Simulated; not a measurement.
A run. Input:

Input:
```yaml
crystal:
  lattice:
    - [5.5663100583, 0.0, 0.0]
    - [-2.7831550291, 4.8205659158, 0.0]
    - [0.0, 0.0, 9.25848]
  atoms:
    - { symbol: Cs, position: [0.3333333333, 0.6666666667, 0.25] }
    - { symbol: Cs, position: [0.6666666667, 0.3333333333, 0.75] }
kpoints:
  mp_grid: { grid: [9, 9, 5] }
hamiltonian:
  xc: r2scan
  dispersion: d4
  pseudopotentials: { kind: paw }
scf:
  occupations: { method: gaussian, width: 0.1 }
relax:
  f_tol: 0.01
  max_steps: 60
  cell: { stress_tol: 0.004 }
output: { eigenvalues: true }
```

Output (shortened):

```
Pseudopotential: Cs, paw, valence charge 9
Functional definition: r2SCAN
Crystal: 2 atoms, lattice volume = 248.431 Å³
Basis set: ecut = 500 eV, 6327 PW (Γ), exchange–correlation on 180×180×288 points (64 copies of the dense FFT grid, shifted against one another)
Bands: 13, of which v1, the nominal top of the filled ones, is band 9 counted from 1 (8 counted from 0)
Symmetry: 24 space group operations
Space group: P63/mmc (ITA 194), of the structure as read, at distance tolerance 6.3e-5 Å
k-points: 36 of 405
SCF iter   1: F=—  HF=-11371.879283 eV  |F-HF|=—  |Δ(HF+E_count)|=         —  Δρ=2.13e-3  dr2=1.44e-2  dr2_τ=3.30e-4  ethr=1.77e-3  ⟨swp⟩=7.2  Hψ=3246  notcnv=0
preconditioner: auto → Kerker (q_TF=auto, 1.762 Å⁻¹)
SCF iter   2: F=—  HF=-11371.884973 eV  |F-HF|=—  |Δ(HF+E_count)|=   5.69e-3  Δρ=1.13e-3  dr2=5.28e-3  dr2_τ=1.89e-4  ethr=8.00e-5  ⟨swp⟩=2.1  Hψ=1213  notcnv=0  defer=3
SCF iter   3: F=—  HF=-11371.886387 eV  |F-HF|=—  |Δ(HF+E_count)|=   1.41e-3  Δρ=3.10e-4  dr2=9.26e-4  dr2_τ=1.47e-5  ethr=2.94e-5  ⟨swp⟩=2.0  Hψ=841  notcnv=0  defer=3
SCF iter   4: F=—  HF=-11371.886994 eV  |F-HF|=—  |Δ(HF+E_count)|=   6.07e-4  Δρ=1.38e-4  dr2=1.84e-4  dr2_τ=2.50e-6  ethr=5.14e-6  ⟨swp⟩=2.1  Hψ=745  notcnv=0  defer=3
SCF iter   5: F=—  HF=-11371.886938 eV  |F-HF|=—  |Δ(HF+E_count)|=   5.55e-5  Δρ=4.15e-5  dr2=8.39e-6  dr2_τ=2.39e-7  ethr=1.02e-6  ⟨swp⟩=2.0  Hψ=785  notcnv=0  defer=3
SCF iter   6: F=—  HF=-11371.886983 eV  |F-HF|=—  |Δ(HF+E_count)|=   4.48e-5  Δρ=2.53e-5  dr2=7.85e-6  dr2_τ=7.73e-9  ethr=4.66e-8  ⟨swp⟩=2.0  Hψ=800  notcnv=0  defer=3
SCF iter   7: F=—  HF=-11371.886981 eV  |F-HF|=—  |Δ(HF+E_count)|=   2.10e-6  Δρ=6.29e-6  dr2=3.20e-7  dr2_τ=2.80e-9  ethr=4.36e-8  ⟨swp⟩=2.0  Hψ=708  notcnv=0  defer=3
SCF iter   8: F=-11371.886981 eV  HF=-11371.886981 eV  |F-HF|=7.91e-9  |Δ(HF+E_count)|=   2.26e-7  Δρ=1.18e-6  dr2=9.86e-9  dr2_τ=9.25e-11  ethr=5.56e-10  ⟨swp⟩=8.2  Hψ=2710  notcnv=0
SCF 1 converged in 8 iterations: F = -11371.886981 eV  dr2 = 9.86e-9
relax step   1: F+E_penalty+E_count = -11371.88698130 eV  Δ(F+E_penalty+E_count) = +0.000e0 eV  max|allowed force component| = 2.891e-19 eV/Å  Δτ_max = 0.0000 Å  P = -0.021 GPa  Ω = 248.431 Å³  (8 SCF iters, dr2 threshold 1.00e-7 eV, accepted)
Crystal: 2 atoms, lattice volume = 248.227 Å³
iter 1 solved again at ethr=2.76e-10 eV; its pass at ethr=3.10e-3 eV (dr2=4.97e-8 eV) is discarded
SCF iter   1: F=—  HF=-11371.886992 eV  |F-HF|=—  |Δ(HF+E_count)|=         —  Δρ=5.69e-6  dr2=1.58e-7  dr2_τ=7.29e-7  ethr=2.76e-10  ⟨swp⟩=3.1  Hψ=4150  notcnv=0
preconditioner: auto → Kerker (q_TF=auto, 1.762 Å⁻¹)
SCF iter   2: F=—  HF=-11371.887007 eV  |F-HF|=—  |Δ(HF+E_count)|=   1.48e-5  Δρ=1.55e-6  dr2=1.78e-8  dr2_τ=7.74e-10  ethr=2.76e-10  ⟨swp⟩=3.6  Hψ=1147  notcnv=0
SCF iter   3: F=—  HF=-11371.887007 eV  |F-HF|=—  |Δ(HF+E_count)|=   4.16e-8  Δρ=9.28e-7  dr2=8.41e-9  dr2_τ=3.79e-11  ethr=9.91e-11  ⟨swp⟩=2.0  Hψ=804  notcnv=0
SCF iter   4: F=—  HF=-11371.887007 eV  |F-HF|=—  |Δ(HF+E_count)|=   6.09e-9  Δρ=3.91e-7  dr2=1.74e-9  dr2_τ=9.06e-12  ethr=4.67e-11  ⟨swp⟩=2.0  Hψ=730  notcnv=0
SCF iter   5: F=-11371.887007 eV  HF=-11371.887007 eV  |F-HF|=3.64e-12  |Δ(HF+E_count)|=  8.99e-10  Δρ=1.56e-7  dr2=1.33e-10  dr2_τ=1.63e-12  ethr=7.66e-12  ⟨swp⟩=5.1  Hψ=1660  notcnv=0
SCF 2 converged in 5 iterations: F = -11371.887007 eV  dr2 = 1.33e-10
relax step   2: F+E_penalty+E_count = -11371.88700719 eV  Δ(F+E_penalty+E_count) = -2.589e-5 eV  max|allowed force component| = 1.446e-18 eV/Å  Δτ_max = 0.0000 Å  P = -0.019 GPa  Ω = 248.227 Å³  energy of the carried Pulay correction = +1.934e-7 eV  (5 SCF …
Crystal: 2 atoms, lattice volume = 245.526 Å³
Basis set: ecut = 500 eV, 6243 PW (Γ), exchange–correlation on 180×180×288 points (64 copies of the dense FFT grid, shifted against one another)
iter 1 solved again at ethr=3.23e-8 eV; its pass at ethr=3.10e-3 eV (dr2=5.81e-6 eV) is discarded
SCF iter   1: F=—  HF=-11371.884621 eV  |F-HF|=—  |Δ(HF+E_count)|=         —  Δρ=6.93e-5  dr2=2.10e-5  dr2_τ=1.31e-4  ethr=3.23e-8  ⟨swp⟩=3.2  Hψ=4146  notcnv=0
preconditioner: auto → Kerker (q_TF=auto, 1.765 Å⁻¹)
SCF iter   2: F=—  HF=-11371.887131 eV  |F-HF|=—  |Δ(HF+E_count)|=   2.51e-3  Δρ=1.54e-5  dr2=1.54e-6  dr2_τ=1.30e-7  ethr=3.23e-8  ⟨swp⟩=3.9  Hψ=1168  notcnv=0
SCF iter   3: F=—  HF=-11371.887172 eV  |F-HF|=—  |Δ(HF+E_count)|=   4.15e-5  Δρ=7.36e-6  dr2=4.54e-7  dr2_τ=3.61e-9  ethr=4.06e-9  ⟨swp⟩=2.2  Hψ=810  notcnv=0
SCF iter   4: F=—  HF=-11371.887173 eV  |F-HF|=—  |Δ(HF+E_count)|=   2.76e-7  Δρ=3.55e-6  dr2=1.43e-7  dr2_τ=2.21e-10  ethr=1.20e-9  ⟨swp⟩=2.0  Hψ=758  notcnv=0
SCF iter   5: F=—  HF=-11371.887173 eV  |F-HF|=—  |Δ(HF+E_count)|=   1.12e-7  Δρ=1.20e-6  dr2=6.46e-9  dr2_τ=1.32e-10  ethr=3.76e-10  ⟨swp⟩=2.0  Hψ=732  notcnv=0
SCF iter   6: F=—  HF=-11371.887173 eV  |F-HF|=—  |Δ(HF+E_count)|=   2.63e-8  Δρ=5.36e-7  dr2=1.82e-9  dr2_τ=2.46e-11  ethr=3.18e-12  ⟨swp⟩=7.1  Hψ=2696  notcnv=0
SCF iter   7: F=-11371.887173 eV  HF=-11371.887173 eV  |F-HF|=9.50e-10  |Δ(HF+E_count)|=   1.75e-9  Δρ=2.58e-7  dr2=4.05e-10  dr2_τ=9.20e-12  ethr=3.18e-12  ⟨swp⟩=5.2  Hψ=1805  notcnv=0
SCF 3 converged in 7 iterations: F = -11371.887173 eV  dr2 = 4.05e-10
relax step   3: F+E_penalty+E_count = -11371.88717254 eV  Δ(F+E_penalty+E_count) = -1.653e-4 eV  max|allowed force component| = 1.120e-18 eV/Å  Δτ_max = 0.0000 Å  P = +0.000 GPa  Ω = 245.526 Å³  energy of the carried Pulay correction = +2.773e-6 eV  (7 SCF …
Crystal: 2 atoms, lattice volume = 245.526 Å³
iter 1 solved again at ethr=9.59e-8 eV; its pass at ethr=3.10e-3 eV (dr2=1.73e-5 eV) is discarded
SCF iter   1: F=—  HF=-11371.887135 eV  |F-HF|=—  |Δ(HF+E_count)|=         —  Δρ=5.02e-7  dr2=3.69e-10  dr2_τ=2.24e-10  ethr=9.59e-8  ⟨swp⟩=4.0  Hψ=4913  notcnv=0
preconditioner: auto → Kerker (q_TF=auto, 1.765 Å⁻¹)
SCF iter   2: F=—  HF=-11371.887170 eV  |F-HF|=—  |Δ(HF+E_count)|=   3.50e-5  Δρ=3.49e-7  dr2=3.53e-10  dr2_τ=5.40e-11  ethr=2.05e-12  ⟨swp⟩=3.8  Hψ=1167  notcnv=0
SCF iter   3: F=—  HF=-11371.887170 eV  |F-HF|=—  |Δ(HF+E_count)|=  3.31e-10  Δρ=1.52e-7  dr2=1.49e-10  dr2_τ=4.03e-12  ethr=1.96e-12  ⟨swp⟩=2.8  Hψ=739  notcnv=0
SCF iter   4: F=—  HF=-11371.887170 eV  |F-HF|=—  |Δ(HF+E_count)|=  4.73e-11  Δρ=7.49e-8  dr2=1.35e-11  dr2_τ=1.27e-12  ethr=8.30e-13 (applied; sched 1.00e-12)  ⟨swp⟩=2.0  Hψ=732  notcnv=0
SCF iter   5: F=—  HF=-11371.887170 eV  |F-HF|=—  |Δ(HF+E_count)|=  2.73e-11  Δρ=1.38e-8  dr2=1.70e-12  dr2_τ=1.97e-14  ethr=7.50e-14 (applied; sched 1.00e-12)  ⟨swp⟩=2.0  Hψ=725  notcnv=0
SCF iter   6: F=—  HF=-11371.887170 eV  |F-HF|=—  |Δ(HF+E_count)|=  5.46e-12  Δρ=1.06e-8  dr2=6.08e-13  dr2_τ=9.17e-15  ethr=9.46e-15 (applied; sched 1.00e-12)  ⟨swp⟩=2.2  Hψ=725  notcnv=0
SCF iter   7: F=—  HF=-11371.887170 eV  |F-HF|=—  |Δ(HF+E_count)|=  3.64e-12  Δρ=1.01e-8  dr2=1.67e-13  dr2_τ=1.78e-14  ethr=3.38e-15 (applied; sched 1.00e-12)  ⟨swp⟩=2.0  Hψ=716  notcnv=0
SCF iter   8: F=-11371.887170 eV  HF=-11371.887170 eV  |F-HF|=3.64e-12  |Δ(HF+E_count)|=  1.82e-12  Δρ=4.60e-9  dr2=3.64e-14  dr2_τ=3.40e-15  ethr=1.00e-12  ⟨swp⟩=5.2  Hψ=1908  notcnv=0
SCF 4 converged in 8 iterations: F = -11371.887170 eV  dr2 = 3.64e-14
relax step   4: F+E_penalty+E_count = -11371.88716991 eV  Δ(F+E_penalty+E_count) = +2.625e-6 eV  max|allowed force component| = 1.301e-18 eV/Å  Δτ_max = 0.0000 Å  P = +0.000 GPa  Ω = 245.526 Å³  stress off target by 6.25e-4 GPa  SCF on the basis re-selected …
basis re-selected at this cell: Δ(F+E_penalty+E_count) = +2.625e-6 eV, ΔP =  0.000 GPa vs the last step
the relaxation is at rest under the 24 symmetry operations that the run kept from its start: a minimum is not shown …
SCF converged after 8 iterations
Stability not checked: this state was not tested for a lower state beside it, because too few of the mixer's solves of this state at the end of the SCF gave a …
Free energy (F): -11371.887170 eV
Harris-Foulkes:  -11371.887170 eV  (|F-HF|=3.64e-12)
Internal energy: -11371.879284 eV  (E = F + TS)
E sigma→0 (E₀):  -11371.883227 eV
Entropy (-TS):   -0.007886 eV (-3.943 meV/atom)
Fermi energy:    2.065170 eV
--- Per-component energies (eV) ---
  E_band       = -198.767807
  E_kinetic    = 281.503107
  E_local      = -810.134823  (includes V_loc(G=0)·N_el)
  E_nonlocal   = 58.537568
  E_hartree    = 284.218138
  E_xc         = -321.678834
  E_vxc        = -271.130784  (∫ρ·V_xc dr)
  E_paw        = -10186.612116  (= ΣΔE_a)
  E_vpaw       = -39.592906  (= ΣTr[D̂ρ^β])
  E_aug_tail   =  0.000000  (compensation charges beyond the density's cutoff)
  E_vtau       = 13.613758  (kinetic-family band-sum trace: ∫τ·v_τ [+ j·A + Jᵃ·Aᵃ] dr)
  E_ewald      = -677.779042
  E_disp       = -0.033039  (pairwise vdW)
  E_core_change = 0.099758  (= ΣΔE_core)
  E_smearing   = -0.007886  (= −TS)
  E_closure    = 0.000000  (closes the sum)
  Σ components = -11371.887170   (vs F -11371.887170, Δ=0.00e0)
  [band-id]    e_kinetic+e_local+e_nonlocal+2·e_hartree+e_vxc+e_vpaw+e_augmentation_tail+e_vtau = -198.767805   (vs E_band -198.767807, Δ=2.63e-6)
--- Forces (eV/Å), atoms counted from 1 ---
  atom   1  Cs     0.00000000     0.00000000     0.00000000
  atom   2  Cs     0.00000000     0.00000000     0.00000000
  max |Σ_I F_I| component: 4.34e-19 eV/Å
--- Stress (GPa, compression-positive) ---
        0.000625       0.000000       0.000000
        0.000000       0.000625       0.000000
        0.000000       0.000000      -0.000072
  P = ⅓ Tr σ = 0.0004 GPa (0.004 kbar)
--- Band table (eV; the first three rows and the last of 36) ---
  k-point 0: bands = ["-22.7765", "-22.7720", "-9.2729", "-9.1790", "-9.1790", "-9.1656", "-9.1655", "-9.1655", "0.3244", "2.0893", "2.6086", "4.6555", "4.6947"]
  k-point 1: bands = ["-22.7761", "-22.7724", "-9.2629", "-9.1777", "-9.1777", "-9.1761", "-9.1668", "-9.1668", "0.4257", "1.6988", "2.9771", "4.4658", "4.6751"]
  k-point 2: bands = ["-22.7750", "-22.7735", "-9.2365", "-9.2034", "-9.1744", "-9.1744", "-9.1702", "-9.1702", "0.7176", "1.1644", "3.4959", "4.0171", "4.6842"]
  k-point 35: bands = ["-22.7702", "-22.7702", "-9.2520", "-9.2520", "-9.2390", "-9.2294", "-9.1875", "-9.1875", "2.7578", "2.8898", "2.9511", "2.9511", "3.2576"]
--- Relaxed structure (3 steps of the walk, 3 accepted, 1 SCFs on fresh bases) ---
  F+E_penalty+E_count = -11371.88716991 eV   max|allowed force component| = 1.301e-18 eV/Å   (the final SCF, on the basis selected at the relaxed cell)
  cell:  # Å, volume = 245.5264 Å³
    - [5.546718269470499, -2.8765962296527286e-11, 0.0]
    - [-2.7733591347103372, 4.803598929011095, 0.0]
    - [0.0, 0.0, 9.215000609431597]
  atoms:
    - { symbol: Cs, position: [0.33333333333333326, 0.6666666666666666, 0.24999999999999997] }
    - { symbol: Cs, position: [0.6666666666666667, 0.3333333333333333, 0.75] }
```

Cost: roughly 90 core-seconds on shared cores.

Space group P6_3/mmc (hcp (Mg type)). The first step of the workflow began from a Materials Project structure, measured or hypothetical; the Crystallography Open Database copy checked does not list it. It is not the phase usual at ambient conditions (space group No. 229). The cell was relaxed with r²SCAN+D4 under the symmetry of its start; whether a distortion lowers the energy is not shown. The pairwise dispersion correction was not fitted to metals. Spin–orbit coupling is left out wherever it is not named.

Potentials: the later of the program's two PAW sets.

The program is a plane-wave DFT code.
